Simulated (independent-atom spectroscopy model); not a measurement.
Angle-resolved photoemission from 13 nm Cr on Si

Calculated: angle-resolved photoelectron peak ratio of a uniform film on a substrate, with effective attenuation lengths from TPP-2M inelastic mean free paths (nominal band gaps) corrected for elastic scattering by the single-scattering albedo, Dirac-Hartree-Slater cross sections, magic-angle geometry in the dipole approximation. Angles are from the surface normal. Film Cr (6.85 g/cm³) on Si (2.33 g/cm³), photon energy 9251.7 eV, peaks Cr 1s (film) and Si 1s (substrate).

Attenuation lengths: 3.97 nm for the film peak in the film, 8.24 nm for the substrate peak in the film and 12.1 nm in the substrate.

The ratio is R = R∞·[1 − exp(−d/(L_f cos θ))]/exp(−d/(L_s cos θ)), with L_f and L_s the first two lengths and R∞ = 3.801 the ratio of the bulk signals, which holds the third.

```
emission angle (°)  film/substrate ratio
                 0                  17.7
                10                  18.2
                20                  19.8
                30                  23.0
                40                  29.4
                45                  35.1
                50                  44.0
                55                  59.3
```
